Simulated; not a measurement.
### Question
Each is relaxed and computed with PBEsol in a plane-wave PAW code. Which is the only metal?
A. AlP, P6_422 (Al on 3c, P on 3d)
B. BaMgF4, Cmc2_1 (Pearson symbol oS24)
C. P2W, Cmc2_1 (P on 4a, P on 4a, W on 4a)
D. WO3, Pnma (W on 4c, O on 4c, O on 4c, O on 4c)

### Answer
C, P2W, Cmc2_1 (P on 4a, P on 4a, W on 4a). P2W: metal; AlP: gap 0.84 eV (indirect); BaMgF4: gap 6.98 eV (indirect); WO3: gap 1.12 eV (indirect). Built on a structure type that need not be the filed one of that space group: WO3, Pnma (W on 4c, O on 4c, O on 4c, O on 4c). Typed or built starts, not in the databases checked: AlP, P6_422 (Al on 3c, P on 3d). Not the usual ambient phase: AlP, P6_422 (Al on 3c, P on 3d); WO3, Pnma (a built, layered cell, where ambient WO3 is a three-dimensional network of corner-sharing octahedra). Standing as an ambient phase not checked: P2W, Cmc2_1 (P on 4a, P on 4a, W on 4a); BaMgF4, Cmc2_1 (Pearson symbol oS24). Weakly bound layers, chains or molecules computed without a dispersion correction, so cells and soft constants are ill determined: WO3, Pnma (W on 4c, O on 4c, O on 4c, O on 4c). All cells were relaxed under the symmetry of their starts (and spin orders); stability against distortions was not tested throughout. Rows with no word on spin ran without spin polarisation. Spin–orbit coupling is left out wherever it is not named.

Potentials: the earlier of the program's two PAW sets. The files were generated under PBE; for other functionals the program regenerates the frozen cores, and for LDA and PBEsol the local potential too.
